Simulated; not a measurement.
AlGa₃N₄ in space group P3m1 (No. 156; Pearson symbol hP8) at seven volumes, DFT-r²SCAN with PAW potentials, shape and atoms relaxed at each. One row is withheld.

| V (Å³/atom) | P (GPa) | gap on the k-mesh (eV) |
|---|---|---|
| 10.132 | 22.97 | 3.47 |
| 10.466 | 14.09 | 3.24 |
| 10.800 | 6.50 | 3.02 |
| 11.134 | 0.00 | 2.80 |
| 11.468 | -5.56 | 2.59 |
| 11.802 | -10.32 | 2.39 |
| 12.136 | ? | ? |

### Question
Fit the shown pressures and predict the withheld one.

### Answer
Third-order Birch–Murnaghan: P = (3/2)B₀(x^(7/2) − x^(5/2))[1 + (3/4)(B′ − 4)(x − 1)] with x = (V₀/V)^(2/3). Least squares on the six rows gives V₀ = 11.134 Å³/atom, B₀ = 200.1 GPa, B′ = 4.16. At V = 12.136, x = 0.9442 and P = -14.42 GPa. The run itself gave -14.38 GPa.

### Question
Do the same for the gap.

### Answer
A parabola in y = ln(V/V₀) gives E_g = 2.80 + (-7.1)y + (0)y² eV; at y = 0.0862 that is 2.19 eV. The run gave 2.19 eV.

The start of the workflow was typed in or built on a structure type; neither database checked (COD, Materials Project) lists it. Its standing as an ambient phase is unchecked. The cell was relaxed with r²SCAN under the symmetry of its start; whether a distortion lowers the energy is not shown. Scalar-relativistic: spin–orbit coupling is off unless named, which matters more the heavier the elements.

Potentials: the earlier of the program's two PAW sets. The files were generated under PBE; for other functionals the program regenerates the frozen cores, and for LDA and PBEsol the local potential too.
